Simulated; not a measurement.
Y₂CTe₂:
```yaml
crystal:
  lattice:
    - [3.64449, 0.00000, 0.00000]
    - [-1.82225, 3.15622, 0.00000]
    - [0.00000, 0.00000, 41.00000]
  atoms:
    - { symbol: Te, position: [0.33333, 0.66667, 0.40891] }
    - { symbol: Y, position: [0.66667, 0.33333, 0.46703] }
    - { symbol: C, position: [0.00000, 0.00000, 0.50000] }
    - { symbol: Y, position: [0.33333, 0.66667, 0.53297] }
    - { symbol: Te, position: [0.66667, 0.33333, 0.59109] }
```
The layer is periodic in x and y and isolated along z.

Relaxed with r²SCAN+D4. Special points in fractions of this cell's reciprocal vectors: Γ (0.000, 0.000, 0.000); M (0.500, 0.000, 0.000); K (0.333, 0.333, 0.000).

**Question.** List the band energies nearest the Fermi level at these points for r²SCAN+D4 with spin–orbit coupling (plane waves, PAW).

**Answer.** In eV from the Fermi level; about four levels below and three above (degenerate sets whole), none deeper than 8.9 eV; points with the same levels are listed once.

| k | below | above |
|---|---|---|
| Γ | -1.02 -1.02 -1.01 -1.01 | 1.10 1.10 1.49 1.49 |
| M | -0.90 -0.90 0.00 0.00 | 0.33 0.33 0.48 0.48 |
| K | -1.36 -1.36 -0.88 -0.88 | 2.61 2.61 3.39 3.39 |

Space group P-3m1 (M2XT2 MXene (fcc sites)-type). The layer was typed in or built on a layer type; whether it exists free-standing was not checked. Symmetry was held in the r²SCAN+D4 relaxation; its stability against distortions is not shown here. No spin polarisation was allowed.

Potentials: the later of the program's two PAW sets.
